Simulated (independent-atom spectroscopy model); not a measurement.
# Microprobe k-ratios of LaC₂

Material: LaC₂, density 5.32 g/cm³ (from a cell in the Crystallography Open Database). k-ratios are calculated against notional pure-element standards by Monte Carlo with 8000 tracks; absorption is included, secondary fluorescence is not, and H to Be give no line. Absorption of lines under 1 keV comes from tables that are poor there, so their k-ratios are uncertain by tens of per cent; lines near an edge of the matrix are ill-defined too.

Input settings:

```yaml
task: "epma"
elements: ["La", "C"]
counts: [1, 2]
density: 5.32   # g/cm^3
beam_energy: 20.0   # keV
take_off_angle: 52.5   # deg
```

Beam 20 keV at normal incidence, take-off angle 52.5°.

| line | mass share (%) | k-ratio | k / mass fraction | escaping fraction | mean depth (nm) |
| --- | --- | --- | --- | --- | --- |
| La Lα | 85.3 | 0.796 | 0.93 | 0.92 | 470 |
| C Kα | 14.7 | 0.108 | 0.73 | 0.19 | 590 |

Run: 1.1 s of CPU time on 1 thread of Intel(R) Xeon(R) Processor @ 2.60GHz (shared host), peak memory 0.87 GiB. The time includes the standards where they had not yet been cached.
